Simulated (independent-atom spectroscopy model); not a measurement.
Model calculation of the refractive index n = 1 − δ + i β from Henke atomic scattering factors, independent atoms; the tables cover 30 eV to 30 keV.

The intended calculation: ScHCl, density 2.769 g/cm³, photon energy 8047.8 eV.

Question: This was typed. What does the program do?

```yaml
formula: ScHCl
density: 0.2769   # g/cm3
photon_energy: 8047.8   # eV
```

Answer: It runs and returns δ = 8.661e-07, β = 5.022e-08. The density was typed ten times too small, and δ and β scale with it. The sound input gives δ = 8.661e-06 and β = 5.022e-07.
